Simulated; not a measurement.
**YCuO2, first-principles data**

YCuO2:
```cif
data_Cu3O6Y3
_chemical_formula_sum 'Y3 Cu3 O6'
_space_group_name_H-M_alt 'R-3m :H'
_space_group_IT_number 166
_space_group_name_Hall '-R 3 2"'
_cell_length_a 3.55524
_cell_length_b 3.55524
_cell_length_c 17.12405
_cell_angle_alpha 90.000
_cell_angle_beta 90.000
_cell_angle_gamma 120.000
loop_
_atom_site_label
_atom_site_type_symbol
_atom_site_symmetry_multiplicity
_atom_site_Wyckoff_symbol
_atom_site_fract_x
_atom_site_fract_y
_atom_site_fract_z
_atom_site_occupancy
Y1 Y 3 b 0.00000 0.00000 0.50000 1
Cu1 Cu 3 a 0.00000 0.00000 0.00000 1
O1 O 6 c 0.00000 0.00000 0.10671 1
```
(The calculation used a cell of 4 atoms; values per cell refer to that cell.)

Space group R-3m (No. 166); conventional cell a = b = 3.5552 Å, c = 17.1240 Å, α = β = 90.00°, γ = 120.00°.

Method: plane-wave PAW PBE. The cell and atoms are relaxed at this level. Other levels are named where they apply.

Cell and energy:

```yaml
volume_per_atom: 15.62 Å³
density: 4.90 g/cm³
Formation energy from the elements (no fitted shifts): -229 kJ/mol-atom
```

Electronic structure:

```yaml
band_gap: 2.66 eV (indirect)
valence_band_maximum: at T
conduction_band_minimum: at Γ
smallest_direct_gap_on_the_standard_path: 2.72 eV
electron_effective_mass: 0.50, 0.95, 0.95 mₑ (principal values)
```

Mechanics:

```yaml
Bulk modulus (Birch–Murnaghan fit): 1130 kbar
Pressure derivative B′: 4.1
```

The first step of the workflow began from a Materials Project structure, measured or hypothetical; the Crystallography Open Database copy checked does not list it. Its standing as an ambient phase is unchecked. The cell was relaxed with PBE under the symmetry of its start; its stability against distortions is not shown here. No spin polarisation was allowed. No Hubbard U is applied. The references are the lowest solids computed at this level, not always the standard phases (solids in place of the gases). Spin–orbit coupling is left out wherever it is not named.

Potentials: the later of the program's two PAW sets.
